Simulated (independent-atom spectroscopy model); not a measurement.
# X-ray reflectivity of Nb / TaN / La₂O₃ / Al₂O₃

Simulated: specular X-ray reflectivity by Parratt recursion with Névot-Croce roughness and Henke factors; no beam divergence or background; θ is the grazing angle of incidence, not 2θ. Photon energy 8047.8 eV; layers from the top.

| layer | density (g/cm³) | thickness (nm) | roughness of its top (nm) |
| --- | --- | --- | --- |
| Nb | 8.11 | 5.13 | 0.51 |
| TaN | 13.4 | 4.41 | 0.38 |
| La₂O₃ | 6.09 | 1.77 | 0.59 |
| Al₂O₃ | 3.95 | substrate | 0.59 |

(θ (°), log₁₀ R): (0.100, -0.01), (0.150, -0.02), (0.200, -0.03), (0.250, -0.04), (0.300, -0.07), (0.350, -0.13), (0.400, -0.22), (0.450, -0.41), (0.500, -0.74), (0.550, -1.32), (0.600, -2.20), (0.650, -2.13), (0.700, -1.83), (0.750, -1.77), (0.800, -1.86), (0.850, -2.06), (0.900, -2.36), (0.950, -2.75), (1.000, -3.12), (1.050, -3.18), (1.100, -3.09), (1.150, -3.07), (1.200, -3.15), (1.250, -3.33), (1.300, -3.65), (1.350, -4.21), (1.400, -5.77), (1.450, -4.67), (1.500, -4.09), (1.550, -3.85), (1.600, -3.75), (1.650, -3.73), (1.700, -3.79), (1.750, -3.91), (1.800, -4.10), (1.850, -4.35), (1.900, -4.66), (1.950, -4.98), (2.000, -5.17), (2.050, -5.20), (2.100, -5.22), (2.150, -5.35), (2.200, -5.66), (2.250, -6.34), (2.300, -6.83), (2.350, -5.86), (2.400, -5.46), (2.450, -5.26), (2.500, -5.18), (2.550, -5.18), (2.600, -5.25), (2.650, -5.38), (2.700, -5.57), (2.750, -5.83), (2.800, -6.15), (2.850, -6.52), (2.900, -6.92), (2.950, -7.31), (3.000, -7.79), (3.050, -8.99)

The reflectivity stays below one half from 0.45° on. Away from its ends the grid shows 4 minima deeper than 0.02 in log₁₀ R, and log₁₀ R is -9.0 at 3.05°.
